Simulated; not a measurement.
An input:

Input:
```yaml
crystal:
  lattice:
    - [3.0715575394, 0.0, 0.0]
    - [-1.5357787697, 2.6600468583, 0.0]
    - [0.0, 0.0, 3.53594293]
  atoms:
    - { symbol: Mg, position: [0.0, 0.0, 0.0] }
    - { symbol: B, position: [0.6666666667, 0.3333333333, 0.5] }
    - { symbol: B, position: [0.3333333333, 0.6666666667, 0.5] }
kpoints:
  mp_grid: { grid: [15, 15, 12] }
  band_path:
    path:
      - [[0.0, 0.0, 0.0], [0.5, 0.0, 0.0], [0.3333333333, 0.3333333333, 0.0], [0.0, 0.0, 0.0], [0.0, 0.0, 0.5], [0.5, 0.0, 0.5], [0.3333333333, 0.3333333333, 0.5], [0.0, 0.0, 0.5]]  # Γ-M-K-Γ-A-L-H-A
      - [[0.5, 0.0, 0.5], [0.5, 0.0, 0.0]]  # L-M
      - [[0.3333333333, 0.3333333333, 0.5], [0.3333333333, 0.3333333333, 0.0]]  # H-K
    npoints: 12
basis: { xc_grid: 2 }
hamiltonian:
  xc: pbe
  pseudopotentials: { kind: paw }
scf:
  n_extra_bands: 8
  convergence: { dr2_threshold: 0.0000000001 }
  occupations: { method: gaussian, width: 0.05 }
checkpoint: { write: metal.run }
output:
  forces: true
  stress: true
  eigenvalues: true
  cutoff_correction: 700 eV
  dos:
    e_range: [-15.0, 12.0]
    de: 0.05
    nscf_kmesh: { grid: [23, 23, 18] }
    projected: { site_lists: { cell: [B, Mg] } }
```

Q: How many symmetry operations and irreducible k-points will the run report?

A: 24 operations, 189 of 2700 k-points.

Q: With a cutoff of 420 eV, how many plane waves at Γ?

A: 563.

It took very roughly 24 core-seconds on shared server cores.

Space group P6/mmm. Symmetry was held in the PBE relaxation.

Potentials: the later of the program's two PAW sets.

The program is a plane-wave DFT code.
